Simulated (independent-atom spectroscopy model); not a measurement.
X-ray reflectivity of Cr / Al₂O₃

Calculated: specular X-ray reflectivity by Parratt recursion with Névot-Croce roughness and Henke factors; no beam divergence or background; θ is the grazing angle of incidence, not 2θ. Photon energy 17479.3 eV; layers from the top.

```csv
layer,density (g/cm³),thickness (nm),roughness of its top (nm)
Cr,6.98,4.9,0.83
Al₂O₃,3.95,substrate,0.54
```

(θ (°), log₁₀ R): (0.100, -0.02), (0.150, -0.44), (0.200, -0.95), (0.250, -1.41), (0.300, -1.91), (0.350, -2.50), (0.400, -3.26), (0.450, -4.16), (0.500, -3.97), (0.550, -3.82), (0.600, -3.89), (0.650, -4.10), (0.700, -4.45), (0.750, -4.96), (0.800, -5.72), (0.850, -6.47), (0.900, -6.08), (0.950, -5.94), (1.000, -6.01), (1.050, -6.20), (1.100, -6.49), (1.150, -6.83), (1.200, -7.17), (1.250, -7.42), (1.300, -7.60), (1.350, -7.76), (1.400, -7.95), (1.450, -8.18), (1.500, -8.43), (1.550, -8.69), (1.600, -8.95)

The reflectivity stays below one half from 0.15° on. Away from its ends the grid shows 2 minima deeper than 0.02 in log₁₀ R, and log₁₀ R is -9.0 at 1.6°.
